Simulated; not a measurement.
Relaxed-ion elastic tensor of CsCaH$_{3}$ (cubic perovskite, Pm-3m) in GPa (Voigt order), DFT-PBEsol with PAW potentials; density 3.12 g/cm³, 18.72 Å³ per atom.

```
      1     2     3     4     5     6
-  ----  ----  ----  ----  ----  ----
1  54.3  10.7  10.7   0.0   0.0   0.0
2  10.7  54.3  10.7   0.0   0.0   0.0
3  10.7  10.7  54.3   0.0   0.0   0.0
4   0.0   0.0   0.0  20.0   0.0   0.0
5   0.0   0.0   0.0   0.0  20.0   0.0
6   0.0   0.0   0.0   0.0   0.0  20.0
```

Is the crystal mechanically stable?

Yes: the smallest eigenvalue of C is 20.0 GPa.

Work out the Voigt, Reuss and Hill averages.

K_V = 25.2, K_R = 25.2, K_H = 25.2; G_V = 20.7, G_R = 20.7, G_H = 20.7 GPa.

Give Young's modulus, Poisson's ratio, Pugh's ratio and the universal anisotropy index.

E = 9KG/(3K + G) = 48.7 GPa; ν = 0.18; K/G = 1.22 (brittle by the Pugh limit of 1.75); A_U = 5G_V/G_R + K_V/K_R − 6 = 0.01.

Estimate the sound speeds and the Debye temperature.

v_l = √((K + 4G/3)/ρ) = 4110 m/s, v_t = √(G/ρ) = 2570 m/s, mean 2840 m/s; Θ = (h/k)(3n/4πV)^(1/3) v_m = 318 K.

Give the Zener ratio and Young's modulus along [100], [110] and [111].

A = 2C44/(C11 − C12) = 0.92; 1/E = S11 − 2(S11 − S12 − S44/2)Γ with Γ = 0, 1/4, 1/3 gives 50.8, 48.2, 47.4 GPa.

Solve the Christoffel equation for the three sound speeds along [100], [110], [111].

Eigenvalues of C_ijkl n_j n_l equal ρv². In km/s, slowest first: [100] 2.53, 2.53, 4.17; [110] 2.53, 2.64, 4.10; [111] 2.60, 2.60, 4.08.

The first step of the workflow began from a Materials Project structure, measured or hypothetical; the Crystallography Open Database copy checked does not list it. Whether it is the stable phase at ambient conditions was not checked. Symmetry was held in the PBEsol relaxation; whether a distortion lowers the energy is not shown. Scalar-relativistic: spin–orbit coupling is off unless named, which matters more the heavier the elements.

Potentials: the later of the program's two PAW sets.
